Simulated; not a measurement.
A run. Input:

Input:
```yaml
crystal:
  lattice:
    - [0.0, 2.9797885523, 2.9797885523]
    - [2.9797885523, 0.0, 2.9797885523]
    - [2.9797885523, 2.9797885523, 0.0]
  atoms:
    - { symbol: In, position: [0.0, 0.0, 0.0] }
    - { symbol: P, position: [0.25, 0.25, 0.25] }
kpoints:
  mp_grid: { grid: [8, 8, 8] }
basis: { xc_grid: 2 }
hamiltonian:
  xc: pbe
  pseudopotentials: { paw: { folder: ./paw }, kind: paw }
scf:
  occupations: { method: gaussian, width: 0.01 }
relax:
  f_tol: 0.01
  max_steps: 60
  cell: { stress_tol: 0.008 }
output: { eigenvalues: true }
```

Output (shortened):

```
Pseudopotential: In, paw, valence charge 13
Pseudopotential: P, paw, valence charge 5
Functional definition: PBE
Crystal: 2 atoms, lattice volume = 52.916 Å³
Basis set: ecut = 420 eV, 1037 PW (Γ), exchange–correlation on 60×60×60 points (8 copies of the dense FFT grid, shifted against one another)
Bands: 13, of which v1, the nominal top of the filled ones, is band 9 counted from 1 (8 counted from 0)
Symmetry: 24 space group operations
Space group: F-43m (ITA 216), of the structure as read, at distance tolerance 3.8e-5 Å
k-points: 29 of 512 (time reversal used)
SCF iter   1: F=—  HF=-6354.282711 eV  |F-HF|=—  |Δ(HF+E_count)|=         —  Δρ=3.29e-2  dr2=8.37e-1  ethr=3.10e-3  ⟨swp⟩=6.6  Hψ=2635  notcnv=0
preconditioner: auto → none
SCF iter   2: F=—  HF=-6354.084295 eV  |F-HF|=—  |Δ(HF+E_count)|=   1.98e-1  Δρ=1.54e-2  dr2=9.34e-2  ethr=3.10e-3  ⟨swp⟩=3.2  Hψ=900  notcnv=0
SCF iter   3: F=—  HF=-6354.074678 eV  |F-HF|=—  |Δ(HF+E_count)|=   9.62e-3  Δρ=6.06e-3  dr2=1.51e-2  ethr=5.19e-4  ⟨swp⟩=2.5  Hψ=644  notcnv=0
SCF iter   4: F=—  HF=-6354.074602 eV  |F-HF|=—  |Δ(HF+E_count)|=   7.65e-5  Δρ=9.22e-4  dr2=2.94e-4  ethr=8.41e-5  ⟨swp⟩=3.6  Hψ=776  notcnv=0
SCF iter   5: F=—  HF=-6354.074557 eV  |F-HF|=—  |Δ(HF+E_count)|=   4.46e-5  Δρ=2.35e-4  dr2=1.36e-5  ethr=1.63e-6  ⟨swp⟩=2.0  Hψ=753  notcnv=0
SCF iter   6: F=—  HF=-6354.074571 eV  |F-HF|=—  |Δ(HF+E_count)|=   1.44e-5  Δρ=2.68e-5  dr2=2.95e-7  ethr=7.53e-8  ⟨swp⟩=2.0  Hψ=498  notcnv=0
SCF iter   7: F=-6354.074571 eV  HF=-6354.074571 eV  |F-HF|=9.20e-10  |Δ(HF+E_count)|=   3.98e-8  Δρ=2.94e-6  dr2=5.01e-9  ethr=5.56e-10  ⟨swp⟩=7.6  Hψ=2032  notcnv=0
SCF 1 converged in 7 iterations: F = -6354.074571 eV  dr2 = 5.01e-9
relax step   1: F+E_penalty+E_count = -6354.07457138 eV  Δ(F+E_penalty+E_count) = +0.000e0 eV  max|allowed force component| = 2.591e-16 eV/Å  Δτ_max = 0.0000 Å  P = -0.006 GPa  Ω = 52.916 Å³  (7 SCF iters, dr2 threshold 1.00e-7 eV, accepted)
Crystal: 2 atoms, lattice volume = 52.916 Å³
iter 1 solved again at ethr=1.04e-6 eV; its pass at ethr=3.10e-3 eV (dr2=1.86e-4 eV) is discarded
SCF iter   1: F=—  HF=-6354.074574 eV  |F-HF|=—  |Δ(HF+E_count)|=         —  Δρ=3.79e-6  dr2=5.61e-9  ethr=1.04e-6  ⟨swp⟩=3.5  Hψ=3823  notcnv=0
preconditioner: auto → none
SCF iter   2: F=—  HF=-6354.074571 eV  |F-HF|=—  |Δ(HF+E_count)|=   2.15e-6  Δρ=1.23e-6  dr2=6.12e-10  ethr=3.11e-11  ⟨swp⟩=3.5  Hψ=818  notcnv=0
SCF iter   3: F=—  HF=-6354.074571 eV  |F-HF|=—  |Δ(HF+E_count)|=  8.44e-10  Δρ=4.92e-7  dr2=1.12e-10  ethr=3.40e-12  ⟨swp⟩=2.0  Hψ=638  notcnv=0
SCF iter   4: F=—  HF=-6354.074571 eV  |F-HF|=—  |Δ(HF+E_count)|=  2.90e-10  Δρ=1.27e-7  dr2=1.19e-11  ethr=6.24e-13 (applied; sched 1.00e-12)  ⟨swp⟩=2.1  Hψ=504  notcnv=0
SCF iter   5: F=-6354.074571 eV  HF=-6354.074571 eV  |F-HF|=9.09e-13  |Δ(HF+E_count)|=  3.55e-11  Δρ=2.70e-8  dr2=3.97e-13  ethr=1.00e-12  ⟨swp⟩=5.0  Hψ=1938  notcnv=0
SCF 2 converged in 5 iterations: F = -6354.074571 eV  dr2 = 3.97e-13
relax step   2: F+E_penalty+E_count = -6354.07457138 eV  Δ(F+E_penalty+E_count) = -2.534e-9 eV  max|allowed force component| = 2.128e-16 eV/Å  Δτ_max = 0.0000 Å  P = -0.006 GPa  Ω = 52.916 Å³  stress off target by 5.84e-3 GPa  SCF on the basis re-selected at …
basis re-selected at this cell: Δ(F+E_penalty+E_count) = -2.534e-9 eV, ΔP =  0.000 GPa vs the last step
the relaxation is at rest under the 24 symmetry operations that the run kept from its start: a minimum is not shown …
SCF converged after 5 iterations
Stability not checked: this state was not tested for a lower state beside it, because too few of the mixer's solves of this state at the end of the SCF gave a …
Free energy (F): -6354.074571 eV
Harris-Foulkes:  -6354.074571 eV  (|F-HF|=9.09e-13)
Internal energy: -6354.074571 eV  (E = F + TS)
E sigma→0 (E₀):  -6354.074571 eV
Fermi energy:    6.631254 eV
--- Per-component energies (eV) ---
  E_band       = -60.591047
  E_kinetic    = 286.160950
  E_local      = -1361.096120  (includes V_loc(G=0)·N_el)
  E_nonlocal   = 359.525437
  E_hartree    = 545.041840
  E_xc         = -214.826554
  E_vxc        = -149.123085  (∫ρ·V_xc dr)
  E_paw        = -4768.363660  (= ΣΔE_a)
  E_vpaw       = -286.142039  (= ΣTr[D̂ρ^β])
  E_aug_tail   = 0.000141  (compensation charges beyond the density's cutoff)
  E_ewald      = -1200.516604
  E_smearing   =  0.000000  (= −TS)
  E_closure    =  0.000000  (closes the sum)
  Σ components = -6354.074571   (vs F -6354.074571, Δ=0.00e0)
  [band-id]    e_kinetic+e_local+e_nonlocal+2·e_hartree+e_vxc+e_vpaw+e_augmentation_tail = -60.591038   (vs E_band -60.591047, Δ=9.30e-6)
--- Forces (eV/Å), atoms counted from 1 ---
  atom   1  In     0.00000000     0.00000000     0.00000000
  atom   2  P      0.00000000     0.00000000     0.00000000
  max |Σ_I F_I| component: 9.25e-17 eV/Å
--- Stress (GPa, compression-positive) ---
       -0.005836       0.000000       0.000000
        0.000000      -0.005836       0.000000
        0.000000       0.000000      -0.005836
  P = ⅓ Tr σ = -0.0058 GPa (-0.058 kbar)
--- Band table (eV; the first three rows and the last of 29) ---
  k-point 0: bands = ["-7.6838", "-7.6838", "-7.6838", "-7.5553", "-7.5553", "-4.7751", "6.4109", "6.4109", "6.4109", "6.8514", "10.4968", "10.4968", "10.4968"]
  k-point 1: bands = ["-7.6989", "-7.6775", "-7.6775", "-7.5552", "-7.5552", "-4.6106", "4.8603", "6.2402", "6.2402", "7.8687", "10.6105", "10.7566", "10.7566"]
  k-point 2: bands = ["-7.7340", "-7.6641", "-7.6641", "-7.5530", "-7.5530", "-4.1523", "3.0630", "5.8967", "5.8967", "8.0626", "11.1642", "11.1642", "11.5894"]
  k-point 28: bands = ["-7.8104", "-7.6334", "-7.6025", "-7.5720", "-7.5424", "-2.5501", "1.0119", "3.6630", "3.7184", "10.5856", "10.6958", "11.8526", "12.6161"]
--- Relaxed structure (1 steps of the walk, 1 accepted, 1 SCFs on fresh bases) ---
  F+E_penalty+E_count = -6354.07457138 eV   max|allowed force component| = 2.128e-16 eV/Å   (the final SCF, on the basis selected at the relaxed cell)
  cell:  # Å, volume = 52.9159 Å³
    - [0.0, 2.9797885523, 2.9797885523]
    - [2.9797885523, 0.0, 2.9797885523]
    - [2.9797885523, 2.9797885523, 0.0]
  atoms:
    - { symbol: In, position: [0.0, 0.0, 0.0] }
    - { symbol: P, position: [0.25, 0.25, 0.25] }
```

Cost: roughly 1.9 core-seconds on shared cores.

Symmetry was held in the PBE relaxation. Spin–orbit coupling is left out wherever it is not named.

Potentials: the earlier of the program's two PAW sets.

The program is a plane-wave DFT code.
